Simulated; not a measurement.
Question: Te2Ru in space group Pnnm (No. 58; Te on 4g, Ru on 2a) is relaxed with PBE in a plane-wave PAW code. What lattice parameters of the conventional cell result?

Answer: a = 5.348 Å, b = 6.467 Å, c = 4.068 Å.

Question: Give the free coordinates with the occupied sites.

Answer: In one choice of origin and axes:

```
atom  site  symmetry       x       y       z
----  ----  --------  ------  ------  ------
Te      4g       ..m  0.2216  0.3665  0.0000
Ru      2a     ..2/m  0.0000  0.0000  0.0000
```

Question: Is it a metal or does it have a gap at this level?

Answer: A gap of 0.28 eV, indirect.

The first step of the workflow began from a Materials Project structure, measured or hypothetical; the Crystallography Open Database files this formula in space group No. 58, but the cells were not matched. Its standing as an ambient phase is unchecked. The cell was relaxed with PBE under the symmetry of its start; whether a distortion lowers the energy is not shown. The run is not spin-polarised. Scalar-relativistic: spin–orbit coupling is off unless named, which matters more the heavier the elements.

Potentials: the later of the program's two PAW sets.
